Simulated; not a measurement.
PIr₂: stiffness from a series of strains

```yaml
crystal:
  lattice:
    - [0.00000, 2.76750, 2.76750]
    - [2.76750, 0.00000, 2.76750]
    - [2.76750, 2.76750, 0.00000]
  atoms:
    - { symbol: P, position: [0.00000, 0.00000, 0.00000] }
    - { symbol: Ir, position: [0.25000, 0.25000, 0.25000] }
    - { symbol: Ir, position: [0.75000, 0.75000, 0.75000] }
```

Atom numbers follow the list: P1, Ir2, Ir3.

The cell comes from COD entry 1011371, which wasn't checked; take it as a given geometry.

Spin polarisation is left out, and whether a magnetic state lies lower isn't shown here.

No spin–orbit coupling, which matters for the heavy atoms here.

Level of theory: DFT, LDA, all-electron LAPW, scalar-relativistic.

Numerical set-up: a Γ-centred 11×11×11 k mesh, Fermi–Dirac smearing of 0.05 eV, basis error target 1 meV/atom, no spin polarisation.

The strain is applied along the Cartesian axes of the cell as listed (the other components stay zero). Fractional coordinates are held (clamped ions).

σ is the change of stress from the unstrained cell, whose pressure is -4.79 GPa (positive in compression); in σ tension is positive, so slopes are stress–strain coefficients at that pressure. In a metal the k mesh adds noise.

Only quantities that a quadratic follows smoothly over the whole series are listed; rougher ones are left out.

```csv
εxx = εyy,σzz (GPa),σxx (GPa)
-0.0200,-6.12,-16.85
0.0000,0.00,0.00
0.0100,2.49,7.03
0.0200,4.66,13.24
```

Problem. Fit the series and read off the stiffness at zero strain.

Solution. Least-squares fits y = p0 + p1 x + p2 x² to the rows give σzz (GPa): p1 = 269, p2 = -1800; σxx (GPa): p1 = 752, p2 = -4500. So 2 C12 = 269 GPa and C11 + C12 = 752 GPa.

Problem. One run, at εxx = εyy = -0.0100, is withheld. Predict its row.

Solution. The fits give -2.88, -7.98; the run gave -2.85, -7.93.

Cost: 5 timed runs behind this (inputs of 3 atoms) took 75 to 95 s of wall time each (median 78 s), on one thread of AMD EPYC 7R32 (Zen 2) or Intel Xeon Platinum 8488C (Sapphire Rapids). Launch command: `dft run input.yaml --threads 1 --pin off --max-ram 4096MiB --backend cpu --events-out ev --progress --plain --runs-dir out`. The hosts were shared with other jobs. The program was a development build.
